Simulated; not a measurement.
YbO (rock salt, Fm-3m) under volume change, r²SCAN in a plane-wave PAW code, scaled uniformly.

```tsv
V (Å³/atom)	E − E(relaxed) (meV/atom)	P (GPa)
12.351	54.0	15.47
12.758	22.6	9.42
13.166	5.3	4.31
13.573	0.0	0.00
13.980	4.7	-3.60
14.387	17.8	-6.62
14.794	37.9	-9.10
```

Problem. What does a third-order Birch–Murnaghan fit give for V₀, B₀ and B′?

Solution. V₀ = 13.57 Å³/atom, B₀ = 131 GPa, B′ = 4.8.

The workflow started from an entry of the Crystallography Open Database (COD). Whether it is the stable phase at ambient conditions was not checked. The r²SCAN relaxation kept the symmetry of its start; whether a distortion lowers the energy is not shown. The workflow began spin-polarised and lost its moments. That fits divalent Yb, whose full 4f shell carries no moment. The run has no gap, with the 4f levels just below the Fermi level. The 4f shell is in the valence. No Hubbard U is applied. Spin–orbit coupling is left out wherever it is not named.

Potentials: the later of the program's two PAW sets.
